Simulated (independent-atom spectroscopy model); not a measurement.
Simulated ion backscattering from a thin film (Rutherford cross sections with L'Ecuyer screening, mean atomic weights, no energy loss or resonances); ideal resolution, and atoms about as light as the ion give no peak. Conditions: 2.3 MeV ⁴He ions, scattering angle 150°.

Q: Every element of the compound shows at least one peak. Which elements are present, and in what ratio?

| energy (keV) | relative intensity |
| --- | --- |
| 885 | 2.0 |
| 1682 | 100.0 |

In this model the signal per atom, relative to the largest, is 0.120 for the peak at 885, 1.00 for the peak at 1682.

A: Ti₆O. Assignments: 885 O, 1682 Ti. Intensity over signal per atom gives O 2.0/0.120 ≈ 17, Ti 100.0/1.00 ≈ 100, in the ratio 1 : 6.
